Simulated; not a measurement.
An unnamed-code run. Input:

Unnamed-code input:
```yaml
crystal:
  lattice:
    - [3.6400381254, 0.0, 0.0]
    - [0.0, 3.6400381254, 0.0]
    - [0.0, 0.0, 8.0647315006]
  atoms:
    - { symbol: Zr, position: [0.0, 0.5, 0.7253284884] }
    - { symbol: Zr, position: [0.5, 0.0, 0.2746715116] }
    - { symbol: Ge, position: [0.5, 0.5, 0.0] }
    - { symbol: Ge, position: [0.0, 0.0, 0.0] }
    - { symbol: S, position: [0.0, 0.5, 0.3784032089] }
    - { symbol: S, position: [0.5, 0.0, 0.6215967911] }
kpoints:
  mp_grid: { grid: [11, 11, 5] }
  band_path:
    path:
      - [[0.0, 0.0, 0.0], [0.0, 0.5, 0.0], [0.5, 0.5, 0.0], [0.0, 0.0, 0.0], [0.0, 0.0, 0.5], [0.0, 0.5, 0.5], [0.5, 0.5, 0.5], [0.0, 0.0, 0.5]]  # Γ-X-M-Γ-Z-R-A-Z
      - [[0.0, 0.5, 0.0], [0.0, 0.5, 0.5]]  # X-R
      - [[0.5, 0.5, 0.0], [0.5, 0.5, 0.5]]  # M-A
    npoints: 12
hamiltonian:
  xc: r2scan
  pseudopotentials: { paw: { folder: ./paw }, kind: paw }
scf:
  n_extra_bands: 12
  convergence: { dr2_threshold: 0.0000000001 }
  occupations: { method: gaussian, width: 0.05 }
checkpoint: { write: metal.run }
output:
  forces: true
  stress: true
  eigenvalues: true
  cutoff_correction: 700 eV
  dos:
    e_range: [-15.0, 12.0]
    de: 0.05
    nscf_kmesh: { grid: [17, 17, 8] }
    projected: { site_lists: { cell: [Ge, S, Zr] } }
```

Output (shortened):

```
Pseudopotentials: kind: paw
Pseudopotential: Zr, paw, valence charge 12
Pseudopotential: Ge, paw, valence charge 14
Pseudopotential: S, paw, valence charge 6
Functional definition: r2SCAN
Crystal: 6 atoms, lattice volume = 106.857 Å³
Basis set: ecut = 500 eV, 2709 PW (Γ), exchange–correlation on 108×108×240 points (64 copies of the dense FFT grid, shifted against one another)
Bands: 44, of which v1, the nominal top of the filled ones, is band 32 counted from 1 (31 counted from 0)
Symmetry: 16 space group operations
Space group: P4/nmm (ITA 129), of the structure as read, at distance tolerance 4.7e-5 Å
k-points: 63 of 605
PAW frozen core: Zr, regenerated for the run's functional
PAW frozen core: Ge, regenerated for the run's functional
PAW frozen core: S, regenerated for the run's functional
Initial density: superposition of atomic densities (chi_scale 0.1, normalization cell, long waves kept (reshape's long-wave potential 0.15 eV rms))
Initial wavefunctions: pseudopotential atomic-orbital guess
Eigensolver: davidson
Functional: x = r2scan, c = r2scan; τ floored in thin density (d = 2e-4 eV/Å³)
SCF iter   1: F=—  HF=-18815.979115 eV  |F-HF|=—  |Δ(HF+E_count)|=         —  Δρ=4.11e-2  dr2=6.76e0  dr2_τ=5.63e-2  ethr=3.10e-3  ⟨swp⟩=7.2  Hψ=11784  notcnv=0  defer=1
all-band conjugate gradients solve this SCF's bands
preconditioner: auto → Resta (q_TF=auto, 2.505 Å⁻¹)
SCF iter   2: F=—  HF=-18815.331263 eV  |F-HF|=—  |Δ(HF+E_count)|=   6.48e-1  Δρ=2.14e-2  dr2=7.58e-1  dr2_τ=3.49e-2  ethr=3.10e-3  ⟨swp⟩=3.0  Hψ=4789  notcnv=0  defer=254
SCF iter   3: F=—  HF=-18815.407299 eV  |F-HF|=—  |Δ(HF+E_count)|=   7.60e-2  Δρ=9.40e-3  dr2=8.94e-2  dr2_τ=3.96e-3  ethr=1.18e-3  ⟨swp⟩=2.6  Hψ=3847  notcnv=0  defer=261
SCF iter   4: F=—  HF=-18815.428306 eV  |F-HF|=—  |Δ(HF+E_count)|=   2.10e-2  Δρ=2.16e-3  dr2=7.81e-3  dr2_τ=1.65e-3  ethr=1.40e-4  ⟨swp⟩=3.6  Hψ=5226  notcnv=0  defer=261
SCF iter   5: F=—  HF=-18815.427077 eV  |F-HF|=—  |Δ(HF+E_count)|=   1.23e-3  Δρ=6.84e-4  dr2=4.81e-4  dr2_τ=1.59e-5  ethr=1.22e-5  ⟨swp⟩=2.0  Hψ=4023  notcnv=0  defer=261
SCF iter   6: F=—  HF=-18815.427249 eV  |F-HF|=—  |Δ(HF+E_count)|=   1.72e-4  Δρ=2.08e-4  dr2=9.17e-5  dr2_τ=6.22e-6  ethr=7.52e-7  ⟨swp⟩=2.0  Hψ=4377  notcnv=0  defer=261
SCF iter   7: F=—  HF=-18815.427236 eV  |F-HF|=—  |Δ(HF+E_count)|=   1.35e-5  Δρ=7.38e-5  dr2=9.64e-6  dr2_τ=4.17e-7  ethr=1.43e-7  ⟨swp⟩=2.0  Hψ=4024  notcnv=0  defer=261
SCF iter   8: F=—  HF=-18815.427233 eV  |F-HF|=—  |Δ(HF+E_count)|=   3.05e-6  Δρ=2.03e-5  dr2=3.87e-7  dr2_τ=1.68e-8  ethr=1.51e-8  ⟨swp⟩=2.0  Hψ=4025  notcnv=0  defer=261
SCF iter  11: F=-18815.427234 eV  HF=-18815.427234 eV  |F-HF|=2.91e-11  |Δ(HF+E_count)|=  5.53e-10  Δρ=1.72e-7  dr2=3.26e-11  dr2_τ=3.57e-12  ethr=1.00e-12  ⟨swp⟩=11.8  Hψ=15462  notcnv=0
SCF 1 converged in 11 iterations: F = -18815.427234 eV  dr2 = 3.26e-11
NSCF: frozen V_eff on 111 k-points
NSCF: frozen V_eff on 225 k-points
SCF converged after 11 iterations
Free energy (F): -18815.427234 eV
Harris-Foulkes:  -18815.427234 eV  (|F-HF|=2.91e-11)
Internal energy: -18815.425974 eV  (E = F + TS)
E sigma→0 (E₀):  -18815.426604 eV
Entropy (-TS):   -0.001260 eV (-0.210 meV/atom)
Estimated correction to a cutoff of 700 eV: -0.009874 eV
Fermi energy:    13.461174 eV
--- Per-component energies (eV) ---
  E_band       = -374.047350
  E_kinetic    = 1033.418948
  E_local      = -6315.235300  (includes V_loc(G=0)·N_el)
  E_nonlocal   = 652.136683
  E_hartree    = 2879.563482
  E_xc         = -602.790512
  E_vxc        = -725.449706  (∫ρ·V_xc dr)
  E_paw        = -11248.769909  (= ΣΔE_a)
  E_vpaw       = -817.122791  (= ΣTr[D̂ρ^β])
  E_aug_tail   = -0.000028  (compensation charges beyond the density's cutoff)
  E_vtau       = 39.077902  (kinetic-family band-sum trace: ∫τ·v_τ [+ j·A + Jᵃ·Aᵃ] dr)
  E_ewald      = -5211.028800
  E_core_change = -2.720538  (= ΣΔE_core)
  E_smearing   = -0.001260  (= −TS)
  E_closure    =  0.000000  (closes the sum)
  Σ components = -18815.427234   (vs F -18815.427234, Δ=0.00e0)
  [band-id]    e_kinetic+e_local+e_nonlocal+2·e_hartree+e_vxc+e_vpaw+e_augmentation_tail+e_vtau = -374.047328   (vs E_band -374.047350, Δ=2.27e-5)
--- Forces (eV/Å), atoms counted from 1 ---
  atom   1  Zr     0.00000000     0.00000000     0.00065114
  atom   2  Zr     0.00000000     0.00000000    -0.00065114
  atom   3  Ge     0.00000000     0.00000000     0.00000000
  atom   4  Ge     0.00000000     0.00000000     0.00000000
  atom   5  S      0.00000000     0.00000000    -0.00175886
  atom   6  S      0.00000000     0.00000000     0.00175886
  max |Σ_I F_I| component: 5.20e-18 eV/Å
--- Stress (GPa, compression-positive) ---
        0.004192       0.000000       0.000000
        0.000000       0.004192       0.000000
        0.000000       0.000000       0.007189
  P = ⅓ Tr σ = 0.0052 GPa (0.052 kbar)
  The stress holds the Pulay correction. Without it, at fixed plane waves, as pw.x and ABINIT print it: P = -0.0484 GPa
  The stress includes an estimate of the error left by incomplete SCF convergence (largest component 0.0001 GPa).
--- Band table (eV; the first three rows and the last of 63) ---
  k-point 0: bands = ["-38.2332", "-38.2315", "-15.5914", "-15.5380", "-15.4884", "-15.4884", "-15.4851", "-15.4851", "-12.1426", "-12.0089", "-11.8833", "-11.8473", "-11.8473", "-11.7466", "-11.7305", "-11.7305", "-11.6854", "-11.6295", "-2.1801", "-0.7581", "0.4578", "7.4619", "7.8759", "9.0923", "9.0923", "9.4772", "10.5016", "10.5016", "10.9002", "10.9002", "11.1254", "12.0818", "13.2415", "14.1538", "14.4932", "14.6625", "14.6625", "14.7139", "16.4956", "17.1239", "17.1239", "18.2238", "18.6671", "18.7661"]
  k-point 1: bands = ["-38.2331", "-38.2315", "-15.5880", "-15.5416", "-15.4893", "-15.4893", "-15.4842", "-15.4842", "-12.1426", "-12.0089", "-11.8833", "-11.8474", "-11.8474", "-11.7466", "-11.7305", "-11.7305", "-11.6854", "-11.6295", "-2.1469", "-0.8298", "0.4915", "7.1276", "8.4607", "9.0996", "9.0996", "9.5020", "10.4787", "10.4787", "10.9063", "10.9063", "11.0255", "11.6121", "13.4033", "14.3188", "14.5011", "14.7050", "14.7372", "14.7372", "16.3803", "16.9998", "16.9998", "18.1737", "18.3490", "18.8347"]
  k-point 2: bands = ["-38.2330", "-38.2317", "-15.5809", "-15.5487", "-15.4903", "-15.4903", "-15.4832", "-15.4832", "-12.1426", "-12.0090", "-11.8833", "-11.8474", "-11.8474", "-11.7466", "-11.7305", "-11.7305", "-11.6854", "-11.6295", "-2.0868", "-0.9465", "0.5403", "6.8879", "9.1116", "9.1116", "9.4194", "9.5464", "10.4426", "10.4426", "10.5875", "10.8757", "10.9151", "10.9151", "13.6659", "14.5157", "14.6863", "14.6887", "14.8722", "14.8722", "16.0551", "16.7916", "16.7916", "17.8215", "18.0680", "18.5644"]
  k-point 62: bands = ["-38.2115", "-38.2115", "-15.6404", "-15.6394", "-15.6350", "-15.6339", "-15.5225", "-15.5220", "-11.9979", "-11.9893", "-11.8603", "-11.8581", "-11.8559", "-11.8507", "-11.7224", "-11.7200", "-11.6858", "-11.6801", "-0.8130", "-0.7812", "4.5086", "4.9173", "6.7079", "6.9809", "7.2044", "7.3182", "9.2733", "9.3831", "9.4757", "9.5169", "10.8065", "10.8878", "15.1878", "15.2194", "16.0236", "16.0259", "16.3110", "16.4307", "17.0070", "17.3271", "18.0915", "18.1986", "19.5958", "19.8403"]
  band table: 44 of 44 bands, residual norms ≤ 1.0e-3 eV
```

Cost: around 3 core-minutes (rough) on shared cores.

The workflow started from a Materials Project entry (that database holds measured and hypothetical structures alike); the Crystallography Open Database files this formula in space group No. 129, but the cells were not matched. Whether it is the stable phase at ambient conditions was not checked. Symmetry was held in the r²SCAN relaxation; whether a distortion lowers the energy is not shown. The run is not spin-polarised. Spin–orbit coupling is left out wherever it is not named.

Potentials: the earlier of the program's two PAW sets. The files were generated under PBE; for other functionals the program regenerates the frozen cores, and for LDA and PBEsol the local potential too.

The unnamed code is a plane-wave DFT program.
